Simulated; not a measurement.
Clean, relaxed (001) surface of Hf3N2, space group R-3m (No. 166) (top face towards +c; atoms held fixed, by place in the list: 1, 2, 3, 4, 5):

```yaml
crystal:
  lattice:
    - [3.22553, 0.00000, 0.00000]
    - [-1.61276, 2.79339, 0.00000]
    - [0.00000, 0.00000, 30.06327]
  atoms:
    - { symbol: Hf, position: [0.00000, 0.00000, 0.28274] }
    - { symbol: N, position: [0.33333, 0.66667, 0.32742] }
    - { symbol: Hf, position: [0.66667, 0.33333, 0.37035] }
    - { symbol: N, position: [0.00000, 0.00000, 0.41327] }
    - { symbol: Hf, position: [0.33333, 0.66667, 0.45795] }
    - { symbol: Hf, position: [0.66667, 0.33333, 0.54129] }
    - { symbol: N, position: [0.00000, 0.00000, 0.58652] }
    - { symbol: Hf, position: [0.33333, 0.66667, 0.63008] }
    - { symbol: N, position: [0.66667, 0.33333, 0.67225] }
    - { symbol: Hf, position: [0.00000, 0.00000, 0.71577] }
```

These are results of DFT PBE, scalar-relativistic, plane waves, PAW, not measurements. Plane waves to 420 eV, a k mesh through Γ of 9×9×1 on the computed 10-atom cell and Gaussian smearing (0.10 eV); no spin polarisation. A dipole correction removes the field between periodic images along c.

The adsorption energy is E(slab + adsorbate) − E(slab) − E(free adsorbate, spin-polarised where open-shell). With the adsorbate the cell is lengthened along c to keep the vacuum.

**Question.** O (atom) is put on the top face (one adsorbate per 9.0 Å²) at each of these sites and relaxed. Order them from strongest to weakest binding.
A. top (Hf) at (0.00, 0.00)
B. hollow (Hf-Hf-Hf) at (0.33, 0.67)

**Answer.** B (-8.93 eV), A (-5.30 eV).

Each end is the local minimum or symmetric point that its start leads to.

The adsorbed runs have no spin polarisation, so weakly bound open-shell ends lie too high.

Cost: 3 runs of about 29 core-minutes in all, on Intel Xeon Processor @ 2.50GHz (Skylake/Cascade Lake) (shared hosts).